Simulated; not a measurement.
SiRu in space group P2_13 (No. 198; Si on 4a, Ru on 4a) under volume change, the unnamed program at the HSE06 level (PAW), atoms relaxed at each volume in a fixed cubic cell.

| V (Å³/atom) | E − E(relaxed) (meV/atom) | P (GPa) |
|---|---|---|
| 11.687 | 94.7 | 28.86 |
| 12.073 | 39.5 | 17.51 |
| 12.458 | 9.3 | 7.96 |
| 12.843 | 0.0 | 0.00 |
| 13.228 | 8.2 | -6.60 |
| 13.614 | 30.9 | -12.05 |
| 13.999 | 65.7 | -16.66 |

Task: What does a third-order Birch–Murnaghan fit give for V₀, B₀ and B′?

Result: V₀ = 12.84 Å³/atom, B₀ = 241 GPa, B′ = 5.1.

The HSE06 relaxation kept the symmetry of its start. The run is not spin-polarised.

Potentials: the later of the program's two PAW sets.
